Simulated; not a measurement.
GaRh₃C:
```
GaRh3C
1.0
    4.01431     0.00000     0.00000
    0.00000     4.01431     0.00000
    0.00000     0.00000     4.01431
Ga Rh C
1 3 1
Direct
  0.00000   0.00000   0.00000
  0.00000   0.50000   0.50000
  0.50000   0.00000   0.50000
  0.50000   0.50000   0.00000
  0.50000   0.50000   0.50000
```

Relaxed with r²SCAN. Special points in fractions of this cell's reciprocal vectors: Γ (0.000, 0.000, 0.000); X (0.000, 0.500, 0.000); M (0.500, 0.500, 0.000); R (0.500, 0.500, 0.500).

### Question
List the band energies nearest the Fermi level at these points for r²SCAN (plane waves, PAW).

### Answer
In eV from the Fermi level; about four levels below and three above (degenerate sets whole), none deeper than 8.9 eV; points with the same levels are listed once.

```
k                          below                above
-  -----------------------------  -------------------
Γ  -1.87 -1.87 -0.01 -0.01 -0.01  0.03 1.97 1.97 1.97
X  -2.00 -2.00 -1.96 -1.18 -0.01       0.72 0.72 2.35
M        -1.75 -1.73 -1.24 -0.76       0.76 0.76 2.02
R  -1.32 -1.32 -0.19 -0.19 -0.19  1.39 3.26 3.26 3.26
```

Space group Pm-3m (anti-perovskite). The start of the workflow was typed in or built on a structure type; neither database checked (COD, Materials Project) lists it. Its standing as an ambient phase is unchecked. The r²SCAN relaxation kept the symmetry of its start; whether a distortion lowers the energy is not shown. The run is not spin-polarised. Spin–orbit coupling is left out wherever it is not named.

Potentials: the earlier of the program's two PAW sets. The files were generated under PBE; for other functionals the program regenerates the frozen cores, and for LDA and PBEsol the local potential too.
